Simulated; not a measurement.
LaGaHO2:
Space group P4/mmm (No. 123); a = b = 4.0823 Å, c = 3.5103 Å, α = β = γ = 90.00°

| atom | site | symmetry | x | y | z |
|---|---|---|---|---|---|
| La | 1d | 4/mmm | 0.5000 | 0.5000 | 0.5000 |
| Ga | 1a | 4/mmm | 0.0000 | 0.0000 | 0.0000 |
| O | 2f | mmm. | 0.0000 | 0.5000 | 0.0000 |
| H | 1b | 4/mmm | 0.0000 | 0.0000 | 0.5000 |

Relaxed at zero pressure with DFT-PBEsol with PAW potentials.

The volume is raised by 3 % and shape and atoms relax at that volume. What pressure results, and how do the axes share the change?

-3.7 GPa; a 0.9 %, b 0.9 %, c 1.2 %; the energy rises by 4 meV/atom.

Give the new structure.


Space group P4/mmm (No. 123); a = b = 4.119 Å, c = 3.551 Å, α = β = γ = 90.00°

| atom | site | symmetry | x | y | z |
|---|---|---|---|---|---|
| La | 1d | 4/mmm | 0.5000 | 0.5000 | 0.5000 |
| Ga | 1a | 4/mmm | 0.0000 | 0.0000 | 0.0000 |
| O | 2f | mmm. | 0.0000 | 0.5000 | 0.0000 |
| H | 1b | 4/mmm | 0.0000 | 0.0000 | 0.5000 |

The phase is kept; no other phase was compared at this pressure.

The start of the workflow was typed in or built on a structure type; neither database checked (COD, Materials Project) lists it. Whether it is the stable phase at ambient conditions was not checked. Symmetry was held in the PBEsol relaxation; whether a distortion lowers the energy is not shown. Spin–orbit coupling is left out wherever it is not named.

Potentials: the earlier of the program's two PAW sets. The files were generated under PBE; for other functionals the program regenerates the frozen cores, and for LDA and PBEsol the local potential too.
